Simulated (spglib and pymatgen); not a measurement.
## BaP3 in C2/m

Space group C2/m (No. 12); a = 11.8001 Å, b = 7.7339 Å, c = 4.7877 Å, α = γ = 90.00°, β = 112.49°

| atom | site | symmetry | x | y | z |
|---|---|---|---|---|---|
| Ba | 4i | m | 0.1738 | 0.0000 | 0.3154 |
| P | 4i | m | 0.4096 | 0.0000 | 0.0238 |
| P | 8j | 1 | 0.4176 | 0.2308 | 0.2917 |

Question: Generate every atomic position in the conventional cell.

Answer: 16 atoms, in fractional coordinates:

```
atom       x       y       z
----  ------  ------  ------
Ba    0.1738  0.0000  0.3154
Ba    0.3262  0.5000  0.6846
Ba    0.6738  0.5000  0.3154
Ba    0.8262  0.0000  0.6846
P     0.0904  0.5000  0.9762
P     0.4096  0.0000  0.0238
P     0.5904  0.0000  0.9762
P     0.9096  0.5000  0.0238
P     0.0824  0.2692  0.7083
P     0.0824  0.7308  0.7083
P     0.4176  0.2308  0.2917
P     0.4176  0.7692  0.2917
P     0.5824  0.2308  0.7083
P     0.5824  0.7692  0.7083
P     0.9176  0.2692  0.2917
P     0.9176  0.7308  0.2917
```

The structure is the DFT-relaxed one (GGA, GGA+U or r2SCAN) of Materials Project entry mp-7808. Worked out with spglib and pymatgen to 0.01 Å.
